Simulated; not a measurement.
Input file for the program:

Input:
```yaml
crystal:
  lattice:
    - [-3.3944545048, 3.3956906951, 2.9326914111]
    - [3.3944545048, -3.3956906951, 2.9326914111]
    - [3.3944545048, 3.3956906951, -2.9326914111]
  atoms:
    - { symbol: Tl, position: [0.3329168039, 0.1670420764, 0.4999588803] }
    - { symbol: Tl, position: [0.6670831961, 0.8329579236, 0.5000411197] }
    - { symbol: Tl, position: [0.8329168039, 0.3329579236, 0.1658747275] }
    - { symbol: Tl, position: [0.1670831961, 0.6670420764, 0.8341252725] }
    - { symbol: Pd, position: [0.75, 0.75, 0.0] }
    - { symbol: Pd, position: [0.25, 0.25, 0.0] }
kpoints:
  mp_grid: { grid: [9, 9, 9] }
  band_path:
    path:
      - [[0.0, 0.0, 0.0], [0.5, -0.5, 0.5], [0.4998180097, -0.4998180097, 0.5001819903]]  # Γ-X-F_0
      - [[-0.4998180097, 0.4998180097, 0.4998180097], [0.0, 0.0, 0.0], [0.4364732302, 0.4364732302, -0.4364732302]]  # Σ_0-Γ-Λ_0
      - [[0.5635267698, -0.4364732302, 0.4364732302], [0.5, -0.5, 0.5]]  # G_0-X
      - [[0.0, 0.0, 0.0], [0.0, 0.5, 0.0], [0.25, 0.25, 0.25], [0.5, 0.0, 0.0], [0.0, 0.0, 0.0], [0.0, 0.0, 0.5], [0.25, 0.25, 0.25]]  # Γ-R-W-S-Γ-T-W
    npoints: 10
hamiltonian:
  xc: r2scan
  pseudopotentials: { kind: paw }
scf:
  n_extra_bands: 12
  convergence: { dr2_threshold: 0.0000000001 }
  occupations: { method: gaussian, width: 0.1 }
checkpoint: { write: metal.run }
output:
  forces: true
  stress: true
  eigenvalues: true
  cutoff_correction: 700 eV
  dos:
    e_range: [-15.0, 12.0]
    de: 0.05
    nscf_kmesh: { grid: [14, 14, 14] }
    projected: { site_lists: { cell: [Pd, Tl] } }
```

Output (shortened):

```
Pseudopotential: Tl, paw, valence charge 13
Pseudopotential: Pd, paw, valence charge 18
Functional definition: r2SCAN
Crystal: 6 atoms, lattice volume = 135.215 Å³
Basis set: ecut = 500 eV, 3435 PW (Γ), exchange–correlation on 180×180×180 points (64 copies of the dense FFT grid, shifted against one another)
Bands: 56, of which v1, the nominal top of the filled ones, is band 44 counted from 1 (43 counted from 0)
Symmetry: 8 space group operations
Space group: Ibam (ITA 72), of the structure as read, at distance tolerance 5.1e-5 Å
k-points: 125 of 729
SCF iter   1: F=—  HF=-59806.873122 eV  |F-HF|=—  |Δ(HF+E_count)|=         —  Δρ=1.37e-2  dr2=2.85e-1  dr2_τ=5.42e-2  ethr=1.77e-3  ⟨swp⟩=5.6  Hψ=25853  notcnv=0  defer=181
preconditioner: auto → Kerker (q_TF=auto, 2.540 Å⁻¹)
SCF iter   2: F=—  HF=-59806.849815 eV  |F-HF|=—  |Δ(HF+E_count)|=   2.33e-2  Δρ=5.84e-3  dr2=2.61e-2  dr2_τ=5.80e-3  ethr=3.24e-4  ⟨swp⟩=2.0  Hψ=10210  notcnv=0  defer=694
SCF iter   3: F=—  HF=-59806.846476 eV  |F-HF|=—  |Δ(HF+E_count)|=   3.34e-3  Δρ=2.41e-3  dr2=1.04e-2  dr2_τ=5.26e-4  ethr=2.97e-5  ⟨swp⟩=3.0  Hψ=12739  notcnv=0  defer=694
SCF iter   4: F=—  HF=-59806.844979 eV  |F-HF|=—  |Δ(HF+E_count)|=   1.50e-3  Δρ=6.04e-4  dr2=8.82e-4  dr2_τ=2.42e-5  ethr=1.18e-5  ⟨swp⟩=2.5  Hψ=10787  notcnv=0  defer=694
SCF iter   5: F=—  HF=-59806.845228 eV  |F-HF|=—  |Δ(HF+E_count)|=   2.48e-4  Δρ=2.38e-4  dr2=1.18e-4  dr2_τ=1.42e-6  ethr=1.00e-6  ⟨swp⟩=2.0  Hψ=8311  notcnv=0  defer=694
SCF iter   6: F=—  HF=-59806.845253 eV  |F-HF|=—  |Δ(HF+E_count)|=   2.50e-5  Δρ=7.85e-5  dr2=1.17e-5  dr2_τ=4.49e-7  ethr=1.34e-7  ⟨swp⟩=3.0  Hψ=12190  notcnv=0  defer=694
SCF iter   7: F=—  HF=-59806.845255 eV  |F-HF|=—  |Δ(HF+E_count)|=   2.66e-6  Δρ=2.92e-5  dr2=1.43e-6  dr2_τ=5.37e-8  ethr=1.33e-8  ⟨swp⟩=2.0  Hψ=8278  notcnv=0  defer=694
SCF iter   8: F=—  HF=-59806.845355 eV  |F-HF|=—  |Δ(HF+E_count)|=   9.95e-5  Δρ=4.88e-6  dr2=5.95e-8  dr2_τ=2.79e-9  ethr=1.62e-9  ⟨swp⟩=2.0  Hψ=8294  notcnv=0  defer=694
SCF iter  11: F=-59806.845355 eV  HF=-59806.845355 eV  |F-HF|=1.46e-11  |Δ(HF+E_count)|=  3.20e-10  Δρ=1.10e-7  dr2=2.03e-11  dr2_τ=1.22e-12  ethr=1.00e-12  ⟨swp⟩=9.7  Hψ=33427  notcnv=0
SCF 1 converged in 11 iterations: F = -59806.845355 eV  dr2 = 2.03e-11
NSCF: frozen V_eff on 114 k-points
NSCF: frozen V_eff on 428 k-points
SCF converged after 11 iterations
Free energy (F): -59806.845355 eV
Harris-Foulkes:  -59806.845355 eV  (|F-HF|=1.46e-11)
Internal energy: -59806.832102 eV  (E = F + TS)
E sigma→0 (E₀):  -59806.838728 eV
Entropy (-TS):   -0.013253 eV (-2.209 meV/atom)
Estimated correction to a cutoff of 700 eV: -0.011514 eV
Fermi energy:    13.365577 eV
--- Per-component energies (eV) ---
  E_band       = -391.710224
  E_kinetic    = 2378.417487
  E_local      = -8439.957235  (includes V_loc(G=0)·N_el)
  E_nonlocal   = 1706.403028
  E_hartree    = 3399.955086
  E_xc         = -1193.188419
  E_vxc        = -1089.808583  (∫ρ·V_xc dr)
  E_paw        = -48321.030444  (= ΣΔE_a)
  E_vpaw       = -1828.888752  (= ΣTr[D̂ρ^β])
  E_aug_tail   = 0.000284  (compensation charges beyond the density's cutoff)
  E_vtau       = 82.213531  (kinetic-family band-sum trace: ∫τ·v_τ [+ j·A + Jᵃ·Aᵃ] dr)
  E_ewald      = -9340.686759
  E_core_change = 3.254871  (= ΣΔE_core)
  E_smearing   = -0.013253  (= −TS)
  E_closure    = 0.000000  (closes the sum)
  Σ components = -59806.845355   (vs F -59806.845355, Δ=0.00e0)
  [band-id]    e_kinetic+e_local+e_nonlocal+2·e_hartree+e_vxc+e_vpaw+e_augmentation_tail+e_vtau = -391.710067   (vs E_band -391.710224, Δ=1.56e-4)
--- Forces (eV/Å), atoms counted from 1 ---
  atom   1  Tl     0.00004461    -0.00000651     0.00000000
  atom   2  Tl    -0.00004461     0.00000651     0.00000000
  atom   3  Tl    -0.00004461    -0.00000651     0.00000000
  atom   4  Tl     0.00004461     0.00000651     0.00000000
  atom   5  Pd     0.00000000     0.00000000     0.00000000
  atom   6  Pd     0.00000000     0.00000000     0.00000000
  max |Σ_I F_I| component: 6.94e-18 eV/Å
--- Stress (GPa, compression-positive) ---
        0.001225       0.000000       0.000000
        0.000000      -0.004953       0.000000
        0.000000       0.000000       0.001663
  P = ⅓ Tr σ = -0.0007 GPa (-0.007 kbar)
--- Band table (eV; the first three rows and the last of 125) ---
  k-point 0: bands = ["-73.3061", "-73.2979", "-38.2735", "-38.2503", "-38.2502", "-38.2395", "-38.2395", "-38.1576", "0.9036", "0.9987", "1.0309", "1.0313", "1.0590", "1.0764", "1.1182", "1.2032", "1.2032", "1.2193", "1.2521", "1.3603", "1.3614", "1.3615", …
  k-point 1: bands = ["-73.3061", "-73.2979", "-38.2735", "-38.2503", "-38.2502", "-38.2395", "-38.2395", "-38.1577", "0.9173", "0.9331", "1.0443", "1.0509", "1.0584", "1.0916", "1.1361", "1.2008", "1.2107", "1.2225", "1.2302", "1.3180", "1.3597", "1.3874", …
  k-point 2: bands = ["-73.3061", "-73.2979", "-38.2736", "-38.2504", "-38.2502", "-38.2396", "-38.2395", "-38.1577", "0.8763", "0.9558", "1.0281", "1.0580", "1.0634", "1.0921", "1.1402", "1.1943", "1.2126", "1.2447", "1.2538", "1.2696", "1.3546", "1.3927", …
  k-point 124: bands = ["-73.3060", "-73.2979", "-38.2738", "-38.2507", "-38.2506", "-38.2396", "-38.2395", "-38.1577", "0.8902", "0.9465", "0.9769", "1.0680", "1.1164", "1.1235", "1.1378", "1.1404", "1.1634", "1.1847", "1.2428", "1.2912", "1.2976", "1.4200", …
```

Cost: very roughly 6 core-minutes on shared cores.

Space group I4/mcm. The workflow started from a Materials Project entry (that database holds measured and hypothetical structures alike); the Crystallography Open Database files this formula in space group No. 140, but the cells were not matched. Its standing as an ambient phase is unchecked. The r²SCAN relaxation kept the symmetry of its start; whether a distortion lowers the energy is not shown. No spin polarisation was allowed. Point labels and valley counts follow the cell and symmetry of the run, lower than the named group. Scalar-relativistic: spin–orbit coupling is off unless named, which matters more the heavier the elements.

Potentials: the later of the program's two PAW sets.

The program is a plane-wave DFT code.
